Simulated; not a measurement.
A run. Input:

Input:
```yaml
crystal:
  lattice:
    - [2.9921662143, 0.0, 0.0]
    - [-1.4960831071, 2.6174666201, 0.0]
    - [0.0, 0.0, 41.0]
  periodic: [true, true, false]
  atoms:
    - { symbol: N, position: [0.3333333333, 0.6666666667, 0.4095433943] }
    - { symbol: Ge, position: [0.6666666667, 0.3333333333, 0.4245306136] }
    - { symbol: N, position: [0.6666666667, 0.3333333333, 0.4703140682] }
    - { symbol: W, position: [0.0, 0.0, 0.5] }
    - { symbol: N, position: [0.6666666667, 0.3333333333, 0.5296859318] }
    - { symbol: Ge, position: [0.6666666667, 0.3333333333, 0.5754693864] }
    - { symbol: N, position: [0.3333333333, 0.6666666667, 0.5904566057] }
kpoints:
  mp_grid: { grid: [18, 18, 1] }
basis: { xc_grid: 2 }
hamiltonian:
  xc: pbe
  pseudopotentials: { kind: paw }
scf:
  occupations: { method: gaussian, width: 0.005 }
relax:
  f_tol: 0.005
  max_steps: 150
output:
  eigenvalues: true
  stress: true
  write_potential: true
  volumetric_format: []
```

Output (shortened):

```
WARN output.stress: scf.convergence.dr2_threshold = 2.5e-8 eV (the default of a walk held to its f_tol) is looser than the 7e-10 eV advised for a printed …
Pseudopotential: N, paw, valence charge 5
Pseudopotential: Ge, paw, valence charge 14
Pseudopotential: W, paw, valence charge 14
Functional definition: PBE
Crystal: 7 atoms, lattice volume = 321.108 Å³
Basis set: ecut = 420 eV, 6093 PW (Γ), exchange–correlation on 40×48×576 points (8 copies of the dense FFT grid, shifted against one another)
Bands: 38, of which v1, the nominal top of the filled ones, is band 31 counted from 1 (30 counted from 0)
Symmetry: 4 space group operations
Space group: Amm2 (ITA 38), of the structure as read, at distance tolerance 6.8e-5 Å
k-points: 91 of 324 (time reversal used)
SCF iter   1: F=—  HF=-20512.264441 eV  |F-HF|=—  |Δ(HF+E_count)|=         —  Δρ=2.45e-3  dr2=2.16e-2  ethr=1.77e-3  ⟨swp⟩=13.9  Hψ=24042  notcnv=0
preconditioner: auto → Resta (q_TF=auto, 2.074 Å⁻¹)
SCF iter   2: F=—  HF=-20512.267359 eV  |F-HF|=—  |Δ(HF+E_count)|=   2.92e-3  Δρ=1.75e-3  dr2=1.03e-2  ethr=3.48e-5  ⟨swp⟩=5.4  Hψ=11596  notcnv=0  defer=139
SCF iter   3: F=—  HF=-20512.267008 eV  |F-HF|=—  |Δ(HF+E_count)|=   3.51e-4  Δρ=9.17e-4  dr2=2.29e-3  ethr=1.66e-5  ⟨swp⟩=4.2  Hψ=6382  notcnv=0  defer=139
SCF iter   4: F=—  HF=-20512.267622 eV  |F-HF|=—  |Δ(HF+E_count)|=   6.14e-4  Δρ=4.20e-4  dr2=4.74e-4  ethr=3.69e-6  ⟨swp⟩=4.3  Hψ=8007  notcnv=0  defer=139
SCF iter   5: F=—  HF=-20512.267947 eV  |F-HF|=—  |Δ(HF+E_count)|=   3.25e-4  Δρ=1.28e-4  dr2=2.79e-5  ethr=7.65e-7  ⟨swp⟩=3.7  Hψ=8577  notcnv=0  defer=139
SCF iter   6: F=—  HF=-20512.267971 eV  |F-HF|=—  |Δ(HF+E_count)|=   2.43e-5  Δρ=4.67e-5  dr2=3.07e-6  ethr=4.50e-8  ⟨swp⟩=3.7  Hψ=8262  notcnv=0  defer=139
SCF iter   7: F=-20512.267974 eV  HF=-20512.267974 eV  |F-HF|=5.33e-7  |Δ(HF+E_count)|=   3.03e-6  Δρ=1.65e-5  dr2=3.68e-7  ethr=1.01e-9  ⟨swp⟩=31.8  Hψ=47146  notcnv=0
SCF 1 converged in 7 iterations: F = -20512.267974 eV  dr2 = 3.68e-7
relax step   1: F+E_penalty+E_count = -20512.26797437 eV  Δ(F+E_penalty+E_count) = +0.000e0 eV  max|allowed force component| = 1.362e-1 eV/Å  Δτ_max = 0.0000 Å  (7 SCF iters, dr2 threshold 6.25e-7 eV, accepted)
Crystal: 7 atoms, lattice volume = 321.108 Å³
iter 1 solved again at ethr=3.58e-6 eV; its pass at ethr=3.10e-3 eV (dr2=2.22e-3 eV) is discarded
SCF iter   1: F=—  HF=-20512.270199 eV  |F-HF|=—  |Δ(HF+E_count)|=         —  Δρ=1.00e-3  dr2=2.33e-3  ethr=3.58e-6  ⟨swp⟩=4.2  Hψ=12678  notcnv=0  defer=138
preconditioner: auto → Resta (q_TF=auto, 2.074 Å⁻¹)
SCF iter   2: F=—  HF=-20512.269576 eV  |F-HF|=—  |Δ(HF+E_count)|=   6.23e-4  Δρ=4.27e-4  dr2=3.69e-4  ethr=3.58e-6  ⟨swp⟩=3.5  Hψ=6862  notcnv=0  defer=138
SCF iter   3: F=—  HF=-20512.269738 eV  |F-HF|=—  |Δ(HF+E_count)|=   1.63e-4  Δρ=2.40e-4  dr2=2.49e-4  ethr=5.95e-7  ⟨swp⟩=3.6  Hψ=7462  notcnv=0  defer=138
SCF iter   4: F=—  HF=-20512.269710 eV  |F-HF|=—  |Δ(HF+E_count)|=   2.85e-5  Δρ=8.67e-5  dr2=2.78e-5  ethr=4.02e-7  ⟨swp⟩=2.9  Hψ=5653  notcnv=0  defer=138
SCF iter   5: F=—  HF=-20512.269708 eV  |F-HF|=—  |Δ(HF+E_count)|=   1.65e-6  Δρ=3.15e-5  dr2=1.66e-6  ethr=4.49e-8  ⟨swp⟩=3.4  Hψ=6708  notcnv=0  defer=138
SCF iter   6: F=-20512.269708 eV  HF=-20512.269709 eV  |F-HF|=6.64e-7  |Δ(HF+E_count)|=   2.69e-7  Δρ=1.56e-5  dr2=8.20e-7  ethr=1.87e-9  ⟨swp⟩=29.8  Hψ=45964  notcnv=0
SCF 2 converged in 6 iterations: F = -20512.269708 eV  dr2 = 8.20e-7
relax step   2: F+E_penalty+E_count = -20512.26970794 eV  Δ(F+E_penalty+E_count) = -1.734e-3 eV  max|allowed force component| = 7.434e-2 eV/Å  Δτ_max = 0.0114 Å  (6 SCF iters, dr2 threshold 1.16e-6 eV, accepted)
Crystal: 7 atoms, lattice volume = 321.108 Å³
SCF iter   1: F=—  HF=-20512.270183 eV  |F-HF|=—  |Δ(HF+E_count)|=         —  Δρ=3.31e-4  dr2=3.64e-4  ethr=3.51e-6  ⟨swp⟩=4.5  Hψ=8010  notcnv=0  defer=137
preconditioner: auto → Resta (q_TF=auto, 2.074 Å⁻¹)
SCF iter   2: F=—  HF=-20512.270069 eV  |F-HF|=—  |Δ(HF+E_count)|=   1.14e-4  Δρ=1.73e-4  dr2=7.40e-5  ethr=5.87e-7  ⟨swp⟩=3.5  Hψ=8010  notcnv=0  defer=138
SCF iter   3: F=—  HF=-20512.270250 eV  |F-HF|=—  |Δ(HF+E_count)|=   1.81e-4  Δρ=8.21e-5  dr2=6.07e-5  ethr=1.19e-7  ⟨swp⟩=3.6  Hψ=7765  notcnv=0  defer=138
SCF iter   4: F=—  HF=-20512.270241 eV  |F-HF|=—  |Δ(HF+E_count)|=   9.11e-6  Δρ=3.36e-5  dr2=1.81e-6  ethr=9.79e-8  ⟨swp⟩=2.8  Hψ=4764  notcnv=0  defer=138
SCF iter   5: F=-20512.270242 eV  HF=-20512.270242 eV  |F-HF|=1.30e-7  |Δ(HF+E_count)|=   4.65e-7  Δρ=9.99e-6  dr2=2.44e-7  ethr=5.57e-10  ⟨swp⟩=28.1  Hψ=46885  notcnv=0
SCF 3 converged in 5 iterations: F = -20512.270242 eV  dr2 = 2.44e-7
relax step   3: F+E_penalty+E_count = -20512.27024151 eV  Δ(F+E_penalty+E_count) = -5.336e-4 eV  max|allowed force component| = 1.421e-2 eV/Å  Δτ_max = 0.0032 Å  (5 SCF iters, dr2 threshold 3.45e-7 eV, accepted)
Crystal: 7 atoms, lattice volume = 321.108 Å³
SCF iter   1: F=—  HF=-20512.270094 eV  |F-HF|=—  |Δ(HF+E_count)|=         —  Δρ=1.40e-4  dr2=4.62e-5  ethr=1.23e-6  ⟨swp⟩=3.1  Hψ=7276  notcnv=0  defer=137
preconditioner: auto → Resta (q_TF=auto, 2.074 Å⁻¹)
SCF iter   2: F=—  HF=-20512.270131 eV  |F-HF|=—  |Δ(HF+E_count)|=   3.72e-5  Δρ=7.35e-5  dr2=1.73e-5  ethr=7.46e-8  ⟨swp⟩=4.1  Hψ=7975  notcnv=0  defer=137
SCF iter   3: F=—  HF=-20512.270269 eV  |F-HF|=—  |Δ(HF+E_count)|=   1.38e-4  Δρ=3.88e-5  dr2=6.57e-6  ethr=2.79e-8  ⟨swp⟩=2.9  Hψ=5498  notcnv=0  defer=137
SCF iter   4: F=—  HF=-20512.270268 eV  |F-HF|=—  |Δ(HF+E_count)|=   7.93e-7  Δρ=1.57e-5  dr2=3.16e-7  ethr=1.06e-8  ⟨swp⟩=3.1  Hψ=5155  notcnv=0  defer=137
SCF iter   5: F=—  HF=-20512.270268 eV  |F-HF|=—  |Δ(HF+E_count)|=   8.69e-8  Δρ=6.72e-6  dr2=1.59e-7  ethr=5.10e-10  ⟨swp⟩=3.4  Hψ=7681  notcnv=0  defer=137
SCF iter   6: F=-20512.270268 eV  HF=-20512.270268 eV  |F-HF|=5.17e-10  |Δ(HF+E_count)|=   2.31e-8  Δρ=1.80e-6  dr2=5.01e-9  ethr=4.03e-11  ⟨swp⟩=21.0  Hψ=39587  notcnv=0
SCF 4 converged in 6 iterations: F = -20512.270268 eV  dr2 = 5.01e-9
relax step   4: F+E_penalty+E_count = -20512.27026821 eV  Δ(F+E_penalty+E_count) = -2.669e-5 eV  max|allowed force component| = 6.098e-3 eV/Å  Δτ_max = 0.0014 Å  (6 SCF iters, accepted)
Crystal: 7 atoms, lattice volume = 321.108 Å³
SCF iter   1: F=—  HF=-20512.270088 eV  |F-HF|=—  |Δ(HF+E_count)|=         —  Δρ=3.82e-5  dr2=3.70e-6  ethr=6.33e-8  ⟨swp⟩=2.0  Hψ=6964  notcnv=0  defer=137
preconditioner: auto → Resta (q_TF=auto, 2.074 Å⁻¹)
SCF iter   2: F=—  HF=-20512.270271 eV  |F-HF|=—  |Δ(HF+E_count)|=   1.82e-4  Δρ=2.07e-5  dr2=1.47e-6  ethr=5.97e-9  ⟨swp⟩=4.0  Hψ=7444  notcnv=0  defer=137
SCF iter   3: F=—  HF=-20512.270271 eV  |F-HF|=—  |Δ(HF+E_count)|=   1.12e-7  Δρ=1.13e-5  dr2=7.11e-7  ethr=2.38e-9  ⟨swp⟩=3.0  Hψ=5693  notcnv=0  defer=137
iter 4 did not close the SCF: its close was put off until two iterations running show no level that it waits for move by more than its bar …
SCF iter   4: F=-20512.270271 eV  HF=-20512.270271 eV  |F-HF|=4.47e-9  |Δ(HF+E_count)|=   9.21e-8  Δρ=3.63e-6  dr2=1.92e-8  ethr=4.03e-11  ⟨swp⟩=20.0  Hψ=42287  notcnv=0
SCF iter   5: F=-20512.270271 eV  HF=-20512.270271 eV  |F-HF|=6.99e-9  |Δ(HF+E_count)|=   1.98e-9  Δρ=1.70e-6  dr2=8.96e-9  ethr=3.09e-11  ⟨swp⟩=12.5  Hψ=30477  notcnv=0
SCF 5 converged in 5 iterations: F = -20512.270271 eV  dr2 = 8.96e-9
relax step   5: F+E_penalty+E_count = -20512.27027062 eV  Δ(F+E_penalty+E_count) = -2.418e-6 eV  max|allowed force component| = 8.223e-4 eV/Å  Δτ_max = 0.0004 Å  (5 SCF iters, accepted)
WARN: The output density's exchange-correlation potential varies sharply where the density is thin …
the relaxation is at rest under the 4 symmetry operations that the run kept from its start: a minimum is not shown …
SCF converged after 5 iterations
Stability not checked: this state was not tested for a lower state beside it, because too few of the mixer's solves of this state at the end of the SCF gave a …
Free energy (F): -20512.270271 eV
Harris-Foulkes:  -20512.270271 eV  (|F-HF|=6.99e-9)
Internal energy: -20512.270271 eV  (E = F + TS)
E sigma→0 (E₀):  -20512.270271 eV
Fermi energy:    -4.656397 eV
--- Per-component energies (eV) ---
  E_band       = -1483.495509
  E_kinetic    = 1197.717295
  E_local      = -325734.512779  (includes V_loc(G=0)·N_el)
  E_nonlocal   = 1028.780842
  E_hartree    = 161769.094416
  E_xc         = -657.918030
  E_vxc        = -673.318403  (∫ρ·V_xc dr)
  E_paw        = -13119.142641  (= ΣΔE_a)
  E_vpaw       = -840.363300  (= ΣTr[D̂ρ^β])
  E_aug_tail   = 0.000959  (compensation charges beyond the density's cutoff)
  E_ewald      = 155003.709668
  E_smearing   =  0.000000  (= −TS)
  E_closure    =  0.000000  (closes the sum)
  Σ components = -20512.270271   (vs F -20512.270271, Δ=0.00e0)
  [band-id]    e_kinetic+e_local+e_nonlocal+2·e_hartree+e_vxc+e_vpaw+e_augmentation_tail = -1483.506553   (vs E_band -1483.495509, Δ=-1.10e-2)
--- Forces (eV/Å), atoms counted from 1 ---
  atom   1  N      0.00000000    -0.00000143    -0.00001673
  atom   2  Ge     0.00000000    -0.00006866     0.00014099
  atom   3  N      0.00000000    -0.00033399    -0.00008654
  atom   4  W      0.00000000     0.00082471     0.00000000
  atom   5  N      0.00000000    -0.00033399     0.00008654
  atom   6  Ge     0.00000000    -0.00006866    -0.00014099
  atom   7  N      0.00000000    -0.00000143     0.00001673
  max |Σ_I F_I| component: 1.65e-5 eV/Å
--- 2D stress c σ (N/m, compression-positive) ---
        4.661939       0.000000       0.000000
        0.000000       1.395195       0.000000
        0.000000       0.000000       0.000000
  P = ½ c Tr σ = 3.0286 N/m
--- Band table (eV; the first three rows and the last of 91) ---
  k-point 0: bands = ["-79.9648", "-44.1854", "-43.9899", "-43.9711", "-31.0136", "-31.0123", "-30.9846", "-30.9846", "-30.9796", "-30.9796", "-30.8117", "-30.8117", "-30.8084", "-30.8084", "-24.1623", "-24.0284", "-21.9744", "-20.1845", "-14.6063", …
  k-point 1: bands = ["-79.9637", "-44.1820", "-44.0088", "-43.9752", "-31.0169", "-31.0159", "-30.9805", "-30.9802", "-30.9763", "-30.9763", "-30.8119", "-30.8119", "-30.8102", "-30.8102", "-24.1105", "-23.9787", "-21.9275", "-20.1806", "-14.5575", …
  k-point 2: bands = ["-79.9605", "-44.1722", "-44.0629", "-43.9869", "-31.0254", "-31.0248", "-30.9698", "-30.9693", "-30.9666", "-30.9666", "-30.8151", "-30.8151", "-30.8124", "-30.8124", "-23.9564", "-23.8306", "-21.7924", "-20.1702", "-14.4221", …
  k-point 90: bands = ["-79.9262", "-44.4906", "-44.2333", "-44.0678", "-31.0674", "-31.0673", "-30.9138", "-30.9136", "-30.8835", "-30.8834", "-30.8533", "-30.8533", "-30.8129", "-30.8128", "-21.5014", "-21.4548", "-20.4946", "-20.1987", "-15.1168", …
--- Relaxed structure (5 steps of the walk, 5 accepted, 0 SCFs on fresh bases) ---
  F+E_penalty+E_count = -20512.27027062 eV   max|allowed force component| = 8.223e-4 eV/Å
  cell:  # Å, volume = 321.1077 Å³
    - [2.9921662143, -2.8578841193064035e-11, 0.0]
    - [-1.496083107125, 2.6174666201142895, 0.0]
    - [0.0, 0.0, 41.0]
  atoms:
    - { symbol: N, position: [0.3347158929222323, 0.6694317858444646, 0.40925960389679855] }
    - { symbol: Ge, position: [0.6669257310487418, 0.33385146209748306, 0.42445686661955556] }
    - { symbol: N, position: [0.6656912778528128, 0.3313825557056255, 0.4702106583277132] }
    - { symbol: W, position: [-0.001332470347573559, -0.0026649406951471176, 0.49999999999999994] }
    - { symbol: N, position: [0.6656912778528128, 0.3313825557056255, 0.5297893416722866] }
    - { symbol: Ge, position: [0.6669257310487418, 0.33385146209748306, 0.5755431333804443] }
    - { symbol: N, position: [0.3347158929222323, 0.6694317858444646, 0.5907403961032014] }
```

Cost: around 4 core-minutes (rough) on shared cores.

This run is a variant of the relaxed cell: strain -1 % along x, +0 % along y, atoms relaxed.

The layer was typed in or built on a layer type; whether it exists free-standing was not checked. The strained cell keeps its size and symmetry.

Potentials: the later of the program's two PAW sets.

The program is a plane-wave DFT code.
